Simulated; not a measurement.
An input:

Input:
```yaml
crystal:
  lattice:
    - [0.0, 3.7461167671, 3.7461167671]
    - [3.7461167671, 0.0, 3.7461167671]
    - [3.7461167671, 3.7461167671, 0.0]
  atoms:
    - { symbol: Na, position: [0.25, 0.25, 0.25] }
    - { symbol: Na, position: [0.0, 0.0, 0.0] }
    - { symbol: Tl, position: [0.5, 0.5, 0.5] }
    - { symbol: Tl, position: [0.75, 0.75, 0.75] }
kpoints:
  mp_grid: { grid: [10, 10, 10] }
  band_path:
    path:
      - [[0.0, 0.0, 0.0], [0.5, 0.0, 0.5], [0.625, 0.25, 0.625]]  # Γ-X-U
      - [[0.375, 0.375, 0.75], [0.0, 0.0, 0.0], [0.5, 0.5, 0.5], [0.5, 0.25, 0.75], [0.5, 0.0, 0.5]]  # K-Γ-L-W-X
    npoints: 18
hamiltonian:
  xc: r2scan
  pseudopotentials: { kind: paw }
scf:
  n_extra_bands: 8
  convergence: { dr2_threshold: 0.0000000001 }
  occupations: { method: gaussian, width: 0.1 }
checkpoint: { write: metal.run }
output:
  forces: true
  stress: true
  eigenvalues: true
  cutoff_correction: 700 eV
  dos:
    e_range: [-15.0, 12.0]
    de: 0.05
    nscf_kmesh: { grid: [14, 14, 14] }
    projected: { site_lists: { cell: [Na, Tl] } }
```

How many symmetry operations and irreducible k-points will the run report?

48 operations, 47 of 1000 k-points.

With a cutoff of 500 eV, how many plane waves at Γ?

2685.

It took around 50 core-seconds (rough) on shared server cores.

Space group Fd-3m. The workflow started from an entry of the Crystallography Open Database (COD). Whether it is the stable phase at ambient conditions was not checked. Symmetry was held in the r²SCAN relaxation; whether a distortion lowers the energy is not shown. Scalar-relativistic: spin–orbit coupling is off unless named, which matters more the heavier the elements.

Potentials: the later of the program's two PAW sets.

The program is a plane-wave DFT code.
